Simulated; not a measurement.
Consider the following.

BeSe:
```
BeSe
1.0
    0.00000     2.57341     2.57341
    2.57341     0.00000     2.57341
    2.57341     2.57341     0.00000
Be Se
1 1
Cartesian
  1.28670   1.28670   1.28670
  2.57341   2.57341   2.57341
```

This is the HSE06-relaxed structure.

Problem. All from HSE06 (plane waves, PAW), unless another level is named. Give the band gap.

Solution. 3.47 eV (indirect).

Problem. Predict the smallest direct gap on the standard path.

Solution. 5.44 eV.

Problem. Predict the valence-band maximum.

Solution. at Γ.

Space group F-43m (zinc blende). The cell was relaxed with HSE06 under the symmetry of its start. The volume moved by 26 % from the start of the relaxation. The hybrid was solved on a coarse mesh, the path and, where they were found, the r²SCAN edge points; its band edges are the extreme levels among these. Spin–orbit coupling is left out wherever it is not named.

Potentials: the later of the program's two PAW sets.
